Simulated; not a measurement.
VI₂:
```
CELL_PARAMETERS angstrom
      4.11458     0.00000     0.00000
     -2.05729     3.56333     0.00000
      0.00000     0.00000     7.02928
ATOMIC_POSITIONS crystal
  V  0.00000 0.00000 0.00000
  I  0.66667 0.33333 0.77327
  I  0.33333 0.66667 0.22673
```
The run started spin-polarised and ended ferromagnetic.

Relaxed with r²SCAN. Special points in fractions of this cell's reciprocal vectors: Γ (0.000, 0.000, 0.000); M (0.500, 0.000, 0.000); K (0.333, 0.333, 0.000); A (0.000, 0.000, 0.500); L (0.500, 0.000, 0.500); H (0.333, 0.333, 0.500).

List the band energies nearest the valence-band maximum at these points for r²SCAN in a plane-wave PAW code.

In eV from the valence-band maximum; about four levels below and three above (degenerate sets whole), none deeper than 8.9 eV; points with the same levels are listed once.

| k | below | above |
|---|---|---|
| Γ ↑ | -1.38 -1.38 -0.54 -0.54 -0.41 | 2.41 2.41 3.86 |
| M ↑ | -2.66 -0.66 -0.22 -0.21 | 2.49 2.51 4.17 |
| K ↑ | -2.83 -2.83 -0.49 -0.14 -0.14 | 2.20 2.20 4.31 |
| A ↑ | -1.45 -1.45 -0.54 -0.54 -0.30 | 2.49 2.49 4.51 |
| L ↑ | -2.49 -0.72 -0.23 -0.21 | 2.38 2.70 3.85 |
| H ↑ | -2.49 -2.49 -0.49 -0.20 -0.20 | 2.43 2.43 5.41 |
| Γ ↓ | -2.49 -2.49 -1.45 -1.39 -1.39 | 2.91 2.91 3.24 |
| M ↓ | -3.01 -2.65 -2.59 -2.43 | 2.37 3.45 3.51 |
| K ↓ | -3.91 -3.91 -3.12 -2.73 -2.73 | 3.26 3.34 3.34 |
| A ↓ | -2.45 -2.45 -1.46 -1.46 | 2.92 2.92 3.29 |
| L ↓ | -2.57 -2.54 -2.54 -2.44 | 2.39 3.36 3.72 |
| H ↓ | -4.14 -4.14 -3.35 -2.37 -2.37 | 3.42 3.58 3.58 |

Space group P-3m1 (CdI2 type). The first step of the workflow began from a Materials Project structure, measured or hypothetical; the Crystallography Open Database copy checked does not list it. Whether it is the stable phase at ambient conditions was not checked. The cell was relaxed with r²SCAN under the symmetry of its start; whether a distortion lowers the energy is not shown. The final state is ferromagnetic, chosen from 5 collinear starts compared on coarse meshes (ties went to the first, and starts can fall back to one state), not a proven ground state. Other orbital occupations within this spin state were not tried. No Hubbard U is applied. A crystal of weakly bound layers computed without a dispersion correction: the cell and the soft elastic constants depend strongly on that. Point labels follow the cell of the run. Scalar-relativistic: spin–orbit coupling is off unless named, which matters more the heavier the elements.

Potentials: the later of the program's two PAW sets.
